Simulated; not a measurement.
# AcI (space group P6_3/mmc, from a cell of LaI)

Method: PBE, scalar-relativistic; no spin polarisation; PAW, 600 eV, Γ-centred 10×10×4 mesh, 0.05 eV Gaussian smearing; PAW files: the program's generated set soft_2.

```
Ac I
1.0
     4.06414    0.00000    0.00000
    -2.03207    3.51965    0.00000
     0.00000    0.00000   10.52578
Ac I
2 2
Direct
  0.00000 0.00000 0.00000
  0.00000 0.00000 0.50000
  0.33333 0.66667 0.25000
  0.66667 0.33333 0.75000
```

The cell came from substitution into a structure type; whether the compound takes it is for experiment to say.

The cell above was scaled in volume, and shape and atoms were relaxed at each volume within its symmetry. Energies are counted from the cell above.

Cell and atoms are those of this level's equilibrium.

```tsv
V (Å³/atom)	ΔE (meV/atom)	P (GPa)
35.57	13.0	2.1
36.14	6.7	1.5
36.89	1.6	0.7
37.64	0.0	0.0
38.39	1.5	-0.6
39.15	5.6	-1.1
40.28	16.2	-1.8
41.41	31.3	-2.4
```

What do the points give for the equilibrium volume, the bulk modulus and its pressure derivative (third-order Birch–Murnaghan)?

V0 = 37.65 Å³/atom, B0 = 32 GPa, B0′ = 5.1.

B0·V0 = 32.4 GPa × 37.65 Å³ = 7.62 eV/atom sets the scale: near the minimum ΔE ≈ ½ B0 V0 x², with x = V/V0 − 1, and a pressure of 0.3 GPa squeezes the volume by about 1 %. At the ends of the curve: x = −5.5 % predicts 11.6 meV/atom and the run gives 13.0; x = +10.0 % predicts 38.0 meV/atom and the run gives 31.3. The lopsidedness is anharmonic: atoms resist being pushed together more than being pulled apart.

No spin–orbit coupling, a notable omission for heavy elements. The run is a metal.

Wall-clock times with 4 atoms in the input, where recorded: PBE fixed-volume relaxation (7 runs), 22 to 34 s each; PBE single point, 47 s. They ran on 2 threads (processor not recorded). This isn't a like-for-like benchmark. The program was a development build.
